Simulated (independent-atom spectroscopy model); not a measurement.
# CoMoP₂: electron backscattering and penetration

Material: CoMoP₂, density 6.9 g/cm³ (from a DFT-relaxed cell). Monte Carlo simulation with 6000 electron tracks, free-atom Dirac elastic cross sections and the Joy-Luo stopping power; no straggling, secondaries or channelling.

Beam tilt 0° from the normal.

```tsv
beam (keV)	backscatter coefficient	mean exit energy / beam energy	depth holding 99 % of tracks (nm)	median deposition depth (nm)	radius holding 90 % of exits (nm)
2	0.29	0.69	36	11	17
7	0.30	0.69	240	75	130
50	0.30	0.67	6300	1900	3600
```

Run: 1.9 s of CPU time on 1 thread of Intel(R) Xeon(R) Processor @ 2.60GHz (shared host), peak memory 0.87 GiB.
